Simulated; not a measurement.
Sr3Zr2O7 (space group I4/mmm). The slice is one period of a (001) plane (indices of the conventional cell) through atoms, with edges u (4.12 Å) and v (4.12 Å, at 90° to u); positions are given as fractions (u, v). Atoms: Zr at (0.00, 0.50); O at (0.50, 0.50); O at (0.00, 0.00).

Method: PBEsol (plane waves to 420 eV, PAW, scalar-relativistic). k mesh 9×9×9. Near the nuclei the fields are pseudised (PAW); where an atom keeps semicore shells as valence, they peak there. Sr3Zr2O7 is run without spin polarisation. Sr3Zr2O7 was relaxed with its symmetry unable to fall. This structure of Sr3Zr2O7 comes from the Materials Project and wasn't matched to a measured cell, so whether it has been observed is unchecked.

| v \ u | 0.00 | 0.12 | 0.25 | 0.38 | 0.50 | 0.62 | 0.75 | 0.88 |
|---|---|---|---|---|---|---|---|---|
| 0.88 | 0.008 | 0.002 | 0.000 | 0.000 | 0.000 | 0.000 | 0.000 | 0.002 |
| 0.75 | 0.001 | 0.000 | 0.000 | 0.000 | 0.000 | 0.000 | 0.000 | 0.000 |
| 0.62 | 0.001 | 0.001 | 0.000 | 0.002 | 0.002 | 0.002 | 0.000 | 0.001 |
| 0.50 | 0.001 | 0.001 | 0.001 | 0.008 | 0.002 | 0.008 | 0.001 | 0.001 |
| 0.38 | 0.001 | 0.001 | 0.000 | 0.002 | 0.002 | 0.002 | 0.000 | 0.001 |
| 0.25 | 0.001 | 0.000 | 0.000 | 0.000 | 0.000 | 0.000 | 0.000 | 0.000 |
| 0.12 | 0.008 | 0.002 | 0.000 | 0.000 | 0.000 | 0.000 | 0.000 | 0.002 |
| 0.00 | 0.002 | 0.002 | 0.000 | 0.000 | 0.000 | 0.000 | 0.000 | 0.002 |

Values: density of the highest valence band (whole band, smooth part) in e/Å³. 

Question: Around which element is the density of the highest valence band (whole band, smooth part) largest on this plane?

Answer: O. Mean over a disc round each atom, of radius 0.45 times the shortest bond: O 0.003, Zr 0.001 e/Å³.
